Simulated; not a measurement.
MgCl₂:
```cif
data_Cl2Mg
_chemical_formula_sum 'Mg1 Cl2'
_space_group_name_H-M_alt 'P-3m1'
_space_group_IT_number 164
_space_group_name_Hall '-P 3 2"'
_cell_length_a 3.67485
_cell_length_b 3.67485
_cell_length_c 6.79975
_cell_angle_alpha 90.000
_cell_angle_beta 90.000
_cell_angle_gamma 120.000
loop_
_atom_site_label
_atom_site_type_symbol
_atom_site_symmetry_multiplicity
_atom_site_Wyckoff_symbol
_atom_site_fract_x
_atom_site_fract_y
_atom_site_fract_z
_atom_site_occupancy
Mg1 Mg 1 a 0.00000 0.00000 0.00000 1
Cl1 Cl 2 d 0.33333 0.66667 0.20187 1
```

Relaxed at zero pressure with plane-wave PAW PBE.

**Question.** The volume is lowered by 3 % and shape and atoms relax at that volume. What pressure results, and how do the axes share the change?

**Answer.** 0.1 GPa; a -0.1 %, b -0.1 %, c -2.8 %; the energy rises by 0 meV/atom.

**Question.** The gap sampled on the k-mesh is 5.67 eV before. And after?

**Answer.** 5.63 eV.

**Question.** Give the new structure.

**Answer.** 
Space group P-3m1 (No. 164); a = b = 3.672 Å, c = 6.606 Å, α = β = 90.00°, γ = 120.00°

```tsv
atom	site	symmetry	x	y	z
Mg	1a	-3m.	0.0000	0.0000	0.0000
Cl	2d	3m.	0.3333	0.6667	0.2079
```

The phase is kept; no other phase was compared at this pressure.

The workflow started from a Materials Project entry (that database holds measured and hypothetical structures alike); the Crystallography Open Database files this formula in space group No. 164, but the cells were not matched. Whether it is the stable phase at ambient conditions was not checked. The PBE relaxation kept the symmetry of its start; its stability against distortions is not shown here. The volume lies over 15 % above that of the usual cell of this phase: another minimum, or an error of the functional. A crystal of weakly bound layers computed without a dispersion correction: the cell and the soft elastic constants depend strongly on that.

Potentials: the later of the program's two PAW sets.
